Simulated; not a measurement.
Input:

Input:
```yaml
crystal:
  lattice:
    - [5.1336670006, 0.0, 0.0]
    - [0.0, 5.1336670006, 0.0]
    - [0.0, 0.0, 5.1336670006]
  atoms:
    - { symbol: K, position: [0.5, 0.0, 0.0] }
    - { symbol: K, position: [0.0, 0.5, 0.0] }
    - { symbol: K, position: [0.0, 0.0, 0.5] }
    - { symbol: I, position: [0.5, 0.5, 0.5] }
    - { symbol: O, position: [0.0, 0.0, 0.0] }
kpoints:
  mp_grid: { grid: [6, 6, 6] }
hamiltonian:
  xc: lda
  pseudopotentials: { kind: paw }
scf:
  occupations: { method: fixed }
elastic: { mode: relaxed_ion, stencil: two_point, amplitude: 0.005, f_tol: 0.0005 }
```

Output (shortened):

```
Pseudopotential: K, paw, valence charge 9
Pseudopotential: I, paw, valence charge 17
Pseudopotential: O, paw, valence charge 6
Functional definition: SPW92
Crystal: 5 atoms, lattice volume = 135.295 Å³
Basis set: ecut = 420 eV, 2601 PW (Γ)
Bands: 30, of which v1, the nominal top of the filled ones, is band 25 counted from 1 (24 counted from 0)
Symmetry: 48 space group operations
Space group: Pm-3m (ITA 221), of the structure as read, at distance tolerance 5.1e-5 Å
k-points: 20 of 216
SCF 1 converged in 12 iterations: F = -12403.958087 eV  dr2 = 2.40e-14
Crystal: 5 atoms, lattice volume = 134.619 Å³
Basis set: ecut = 420 eV, 2593 PW (Γ)
Symmetry: 16 space group operations
k-points: 40 of 216
SCF 2 converged in 10 iterations: F = -12403.957428 eV  dr2 = 1.61e-14
Crystal: 5 atoms, lattice volume = 135.972 Å³
Basis set: ecut = 420 eV, 2641 PW (Γ)
SCF 3 converged in 7 iterations: F = -12403.957464 eV  dr2 = 5.79e-14
Crystal: 5 atoms, lattice volume = 135.295 Å³
Symmetry: 8 space group operations
k-points: 52 of 216
SCF 4 converged in 9 iterations: F = -12403.957895 eV  dr2 = 6.86e-15
Crystal: 5 atoms, lattice volume = 135.295 Å³
SCF 5 converged in 7 iterations: F = -12403.957895 eV  dr2 = 4.94e-15
SCF converged after 12 iterations
Free energy (F): -12403.958087 eV
Harris-Foulkes:  -12403.958087 eV  (|F-HF|=5.46e-12)
Internal energy: -12403.958087 eV  (E = F + TS)
E sigma→0 (E₀):  -12403.958087 eV
Fermi energy:    5.982725 eV
--- Per-component energies (eV) ---
  E_band       = -656.827011
  E_kinetic    = 1128.080893
  E_local      = -3924.881813  (includes V_loc(G=0)·N_el)
  E_nonlocal   = 11.621119
  E_hartree    = 1696.561815
  E_xc         = -601.160425
  E_vxc        = -715.695392  (∫ρ·V_xc dr)
  E_paw        = -7035.575589  (= ΣΔE_a)
  E_vpaw       = -549.077885  (= ΣTr[D̂ρ^β])
  E_aug_tail   = 0.002432  (compensation charges beyond the density's cutoff)
  E_ewald      = -3680.257155
  E_core_change = 1.650636  (= ΣΔE_core)
  E_smearing   =  0.000000  (= −TS)
  E_closure    =  0.000000  (closes the sum)
  Σ components = -12403.958087   (vs F -12403.958087, Δ=0.00e0)
--- Forces (eV/Å), atoms counted from 1 ---
  atom   1  K      0.00000000     0.00000000     0.00000000
  atom   2  K      0.00000000     0.00000000     0.00000000
  atom   3  K      0.00000000     0.00000000     0.00000000
  atom   4  I      0.00000000     0.00000000     0.00000000
  atom   5  O      0.00000000     0.00000000     0.00000000
  max |Σ_I F_I| component: 0.0 eV/Å
--- Stress (GPa, compression-positive) ---
       -0.001956       0.000000       0.000000
        0.000000      -0.001956       0.000000
        0.000000       0.000000      -0.001956
  P = ⅓ Tr σ = -0.0020 GPa (-0.020 kbar)
--- Band table (eV; the first three rows and the last of 20) ---
  k-point 0: bands = ["-39.7847", "-39.7847", "-39.7847", "-39.7843", "-39.7843", "-23.6543", "-23.5335", "-23.5335", "-8.4286", "-7.6632", "-7.6632", "-7.6632", "-7.6420", "-7.3983", "-7.3983", "-7.3983", "-6.9942", "-6.9942", "-6.9942", "2.6567", "2.6567", …
  k-point 1: bands = ["-39.7847", "-39.7847", "-39.7847", "-39.7844", "-39.7843", "-23.6470", "-23.5404", "-23.5334", "-8.5749", "-7.8587", "-7.6418", "-7.6418", "-7.4066", "-7.4066", "-7.4035", "-7.3729", "-7.0073", "-7.0073", "-6.8561", "2.4103", "2.6267", …
  k-point 2: bands = ["-39.7847", "-39.7847", "-39.7847", "-39.7844", "-39.7843", "-23.6284", "-23.5581", "-23.5332", "-8.7885", "-8.0043", "-7.5877", "-7.5877", "-7.4337", "-7.4337", "-7.4137", "-7.1290", "-7.0342", "-7.0342", "-6.6065", "1.9982", "2.5679", …
  k-point 19: bands = ["-39.7847", "-39.7847", "-39.7847", "-39.7843", "-39.7843", "-23.5709", "-23.5709", "-23.5709", "-9.5016", "-7.7304", "-7.7304", "-7.7304", "-7.5715", "-7.2273", "-7.2273", "-7.2273", "-6.8504", "-6.8504", "-6.0241", "2.3407", "2.3407", …
--- Elastic constants: 2 strain directions × 2 members + reference (group order 48) ---
  dense FFT box of the reference and of every strained cell: 36×36×36
  strains applied: 11, 23; error gains: componentwise 1.00 (the most a stress slope's error grows in a printed constant), spectral 1.73 (1 for all six strains …
  C = ∂σ_k/∂η_j (tension-positive GPa; Voigt order 11 22 33 23 13 12):
        55.933     11.401     11.401      0.000      0.000      0.000
        11.401     55.933     11.401      0.000      0.000      0.000
        11.401     11.401     55.933      0.000      0.000      0.000
         0.000      0.000      0.000     13.884      0.000      0.000
         0.000      0.000      0.000      0.000     13.884      0.000
         0.000      0.000      0.000      0.000      0.000     13.884
  reference stress σ⁰ (GPa):      0.002      0.002      0.002      0.000      0.000      0.000
  moduli (Voigt/Reuss/Hill, GPa): K = 26.24/26.24/26.24   G = 17.24/16.35/16.79   E = 41.52   ν = 0.236
  mechanically stable: yes (min eigenvalue of sym C = 13.88 GPa)
  strain η (Voigt 11):  stress-route row diagonal C_11 = 55.93 GPa, energy-path curvature d²(F+E_count+ΔE)/dδ²/Ω₀ = 56.00 GPa
         δ    σ_11 (GPa)             F (eV)   n_scf  n_hpsi   n_pw
    -5.000e-3      -0.2852      -12403.9574277      10   25146   2656   relax 0 steps, max|allowed force component| 0.0 eV/Å
     5.000e-3       0.2741      -12403.9574645       7   19326   2680   relax 0 steps, max|allowed force component| 0.0 eV/Å
  strain η (Voigt 23):  stress-route row diagonal C_44 = 13.88 GPa, energy-path curvature d²(F+E_count+ΔE)/dδ²/Ω₀ = 13.90 GPa
         δ    σ_23 (GPa)             F (eV)   n_scf  n_hpsi   n_pw
    -5.000e-3      -0.0694      -12403.9578955       9   31198   2668   relax 0 steps, max|allowed force component| 0.0 eV/Å
     5.000e-3       0.0694      -12403.9578955       7   23900   2668   relax 0 steps, max|allowed force component| 0.0 eV/Å
```

Cost: about 60 core-seconds (a rough figure) on shared cores.

The first step of the workflow began from a Materials Project structure, measured or hypothetical; the Crystallography Open Database files this formula in space group No. 221, but the cells were not matched. Its standing as an ambient phase is unchecked. Symmetry was held in the LDA relaxation; phonons on a q-mesh show no instability. Scalar-relativistic: spin–orbit coupling is off unless named, which matters more the heavier the elements.

Potentials: the later of the program's two PAW sets.

The program is a plane-wave DFT code.
